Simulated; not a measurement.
# What moves the field gradients of SrCl2 with an Sr vacancy?

Cell of run 1: a supercell of SrCl2 (fluorite type, Fm-3m) built from a structure deposited in the COD, with all atoms left at the host's positions.

```cif
data_Sr7Cl16
_symmetry_space_group_name_H-M 'Fm-3m'
_symmetry_Int_Tables_number 225
_cell_length_a 13.9420
_cell_length_b 13.9420
_cell_length_c 13.9420
_cell_angle_alpha 90.000
_cell_angle_beta 90.000
_cell_angle_gamma 90.000
loop_
_atom_site_label
_atom_site_type_symbol
_atom_site_symmetry_multiplicity
_atom_site_Wyckoff_symbol
_atom_site_fract_x
_atom_site_fract_y
_atom_site_fract_z
Sr1 Sr 24 d 0.2500 0.2500 0.0000
Sr7 Sr 4 b 0.5000 0.5000 0.5000
Cl8 Cl 32 f 0.1250 0.1250 0.1250
Cl11 Cl 32 f 0.6250 0.3750 0.3750
```

One atom of each set is listed; the run and its k-mesh use a cell of 23 atoms with edges of 9.86, 9.86, 9.86 Å.

Relaxed positions (PBE, cell held):

Sr1 (0.2500, 0.2500, 0.0000)
Sr7 (0.5000, 0.5000, 0.5000)
Cl8 (0.1322, 0.1322, 0.1322)
Cl11 (0.6223, 0.3777, 0.3777)

All runs are DFT with the program (plane waves and PAW, scalar-relativistic unless spin–orbit coupling is named, Γ-centred meshes, Fermi–Dirac smearing where given) in this cell, at cell charge -2.

Run 1: PBE, atoms at the host's positions; 420 eV, 3×3×3 k-points, smearing 0.01 eV.
Run 2: PBE, atoms relaxed; 420 eV, 3×3×3 k-points, smearing 0.01 eV.
Run 3: r2SCAN, at the relaxed atoms; 500 eV, 3×3×3 k-points, smearing 0.01 eV.

```csv
run,Sr1 V_zz (η),Cl8 V_zz (η),Cl11 V_zz (η)
1,2.06 (0.74),-3.71 (0.00),0.17 (0.00)
2,?,?,?
3,2.62 (0.07),-3.35 (0.00),-0.59 (0.00)
```

V_zz in 10²¹ V/m²; 3 of the 4 sets of like atoms are followed.

(1) Estimate the row of run 2.

Results:

(1) Sr1: 2.57 (0.04); Cl8: -3.82 (0.00); Cl11: -0.49 (0.00). It lies nearest to run 3, from whose tensors on these sites it differs by 0.47 at most (largest principal value of the difference, on Cl8). Taken one at a time, the positions of the atoms (as given or relaxed) move the tensors on these sites by up to 0.96 (largest principal value of the change, on Sr1), the functional (r2SCAN with its higher cutoff) by 0.47 (Cl8).

The defect repeats with the cell of 23 atoms, so it feels its images: sites between two images don't show the values beside a lone defect, and zeros or small values of η there can come from the images' arrangement. A uniform background compensates the cell's charge. Without spin–orbit coupling (the program notes it for Sr) the gradients can shift by some per cent, and by up to a factor of two, as the program warns. In run 1 the atoms aren't at the calculated equilibrium (largest force 0.42 eV/Å).

Timing: 3 timed runs behind this (inputs of 23 atoms) needed 66 s to 1.9 min of wall time each, on one thread of Intel Xeon at 2.5 GHz (Skylake/Cascade Lake). Launch command: `dft run input.yaml --threads 1 --pin off --max-ram 3072MiB --backend cpu --events-out ev --progress --plain --runs-dir out`. The machines were shared, so the times are rough. The program was a development build.
